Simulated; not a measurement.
Relaxed ZrSiS (space group P4/nmm):

```
ZrSiS
1.0
    6.99684     0.00000     0.00000
    3.49842     3.49842     0.00000
    0.00000     0.00000     7.97355
Zr Si S
4 4 4
Cartesian
  6.99684   1.74921   5.80948
  3.49842   1.74921   5.80948
  1.74921   0.00000   2.16407
  5.24763   0.00000   2.16407
  0.00000   0.00000   0.00000
  3.49842   0.00000   0.00000
  8.74606   1.74921   0.00000
  5.24763   1.74921   0.00000
  1.74921   0.00000   4.94587
  5.24763   0.00000   4.94587
  6.99684   1.74921   3.02767
  3.49842   1.74921   3.02767
```

The atoms are displaced by Q × the pattern below (from a DFPT mode at M = (0.5, 0.5, 0.0), largest move 1; Q in Å), at fixed cell. It is one choice among 2 degenerate patterns. (q is in reciprocal vectors of the primitive cell; the cell shown is doubled to hold the pattern.)

```
atom       x       y       z
----  ------  ------  ------
Zr1    0.995   0.101   0.000
Zr2   -0.995  -0.101   0.000
Zr3   -0.101  -0.995   0.000
Zr4    0.101   0.995   0.000
Si5    0.000   0.000  -0.045
Si6    0.000   0.000   0.045
Si7    0.000   0.000   0.442
Si8    0.000   0.000  -0.442
S9    -0.084  -0.829   0.000
S10    0.084   0.829   0.000
S11    0.829   0.084   0.000
S12   -0.829  -0.084   0.000
```

The numbers are results of LDA (plane waves to 420 eV, PAW, scalar-relativistic), not measurements. k mesh 13×13×6 (Γ-centred), Fermi-Dirac smearing 0.05 eV. Energies are smeared free energies. With partly filled bands, energies and forces of such displacements shift with the k mesh and the smearing. The PAW data are the program's earlier set. ZrSiS is run without spin polarisation. ZrSiS was relaxed with its symmetry unable to fall. ΔE is measured from the undisplaced structure. The last digit holds for this mesh only.

| Q (Å) | ΔE (meV/cell) |
|---|---|
| -0.180 | 775.1 |
| -0.150 | 538.7 |
| -0.120 | 344.9 |
| -0.090 | 194.0 |
| -0.060 | withheld |
| -0.030 | 21.5 |
| 0.000 | 0.0 |
| 0.030 | 21.5 |
| 0.060 | withheld |
| 0.090 | 194.0 |
| 0.120 | 344.9 |
| 0.150 | 538.7 |
| 0.180 | 775.1 |

**Question.** Fit an even polynomial form (powers 2, 4) to the given rows and predict ΔE at Q = -0.060.

**Answer.** Least squares on the 11 given rows: ΔE = (23970)·Q² + (-1514)·Q⁴, in meV/cell with Q in Å; root-mean-square residual 0.08 meV/cell. At -0.060 the fit gives 86.3 meV/cell; the calculation gives 86.2 meV/cell, so the interpolation is off by 0.1 (+0.1 %). The quadratic term alone would give 86.3 meV/cell.

(For displaced atoms, the force is minus the slope of the energy, and its curvature is a force constant, which sets phonon frequencies.)
